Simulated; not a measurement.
MgO (space group P3m1)

```
CELL_PARAMETERS angstrom
      3.26525     0.00000     0.00000
     -1.63263     2.82779     0.00000
      0.00000     0.00000    15.50942
ATOMIC_POSITIONS crystal
  Mg 0.33333 0.66667 0.35189
  Mg 0.33333 0.66667 0.02071
  Mg 0.66667 0.33333 0.18630
  Mg 0.66667 0.33333 0.51809
  Mg 0.66667 0.33333 0.85250
  Mg 0.00000 0.00000 0.68630
  O  0.33333 0.66667 0.14832
  O  0.33333 0.66667 0.47954
  O  0.66667 0.33333 0.98145
  O  0.66667 0.33333 0.31391
  O  0.66667 0.33333 0.64704
  O  0.00000 0.00000 0.81395
```

Equation-of-state scan: isotropic scaling of the cell above, V₀ being its volume. The atoms relax within the cell's symmetry.

Level of theory: PBEsol (plane waves to 420 eV, PAW, scalar-relativistic). k mesh 9×9×2 (Γ-centred), Fermi-Dirac smearing 0.05 eV. E stands for the smeared free energy. Stress and pressure are positive under compression. MgO was relaxed with its symmetry unable to fall. The relaxation of MgO began in Cm and ended in this group. This structure of MgO comes from the Materials Project and wasn't matched to a measured cell, so whether it has been observed is unchecked; the measured ambient cells at hand have space group No. 225. ΔE is measured from the relaxed starting cell.

| V (Å³/atom) | P (GPa) | ΔE (meV/atom) |
|---|---|---|
| 10.024 | ___ | 152.7 |
| 10.406 | ___ | 91.9 |
| 10.788 | 14.8 | 48.7 |
| 11.170 | 9.1 | 20.4 |
| 11.552 | ___ | 4.8 |
| 11.934 | 0.0 | 0.0 |
| 12.316 | -3.5 | 4.3 |
| 12.698 | -6.6 | 16.4 |
| 13.079 | -9.1 | 35.2 |
| 13.461 | -11.3 | ___ |
| 13.843 | -13.2 | 88.8 |

Q: Some entries are withheld; supply them.

A: 
- 10.024, P (GPa): 29.7
- 10.406, P (GPa): 21.6
- 11.552, P (GPa): 4.2
- 13.461, ΔE (meV/atom): 59.6

(A scan under strain: stresses follow from slopes of the energy per volume, elastic moduli from its curvatures.)
